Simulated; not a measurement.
# From formation energies to a reaction energy: Be3B

The calculation used DFT PBE, scalar-relativistic, plane waves, PAW. Settings: cutoff 420 eV, Γ-centred meshes spaced at most about 0.3 Å⁻¹, and about 0.25 Å⁻¹ or finer for metals (2π included), Gaussian smearing. No spin polarisation.

Energies over the elements count from the elements' standard structures at the same level, with no fitted energy shifts.

Temperature and zero-point effects are left out.

A trial structure of Be3B (reached from: Tl3Bi type (P-6m2); relaxed: space group P-6m2 (No. 187), a = 2.289 Å, c = 6.681 Å) has a formation energy of 0.366 eV/atom. At its composition the lowest mixture among the elements and 2 reference phases computed alike (others may be missing) consists of these:

```
        phase             source  ΔE_f (eV/atom)
    B (solid)            element           0.000
Be4B (P4/nmm)  Materials Project          -0.016
```

Question: Write the balanced decomposition and find its energy per atom, per formula unit and per mole of formula units.

Answer: Balancing Be and B gives 4 Be3B → B + 3 Be4B. The left side holds 16 atoms, and the products take 1/16 (B) and 15/16 (Be4B) of them. The mixture therefore lies at 1/16 × (0.000) + 15/16 × (-0.016) = -0.015 eV/atom. The reaction energy is -0.015 − (0.366) = -0.381 eV/atom. Times 4 atoms that is -1.524 eV per Be3B, and times 96.485 it is -147 kJ per mole of Be3B. Decomposition is downhill, so the trial structure is unstable against this mixture.
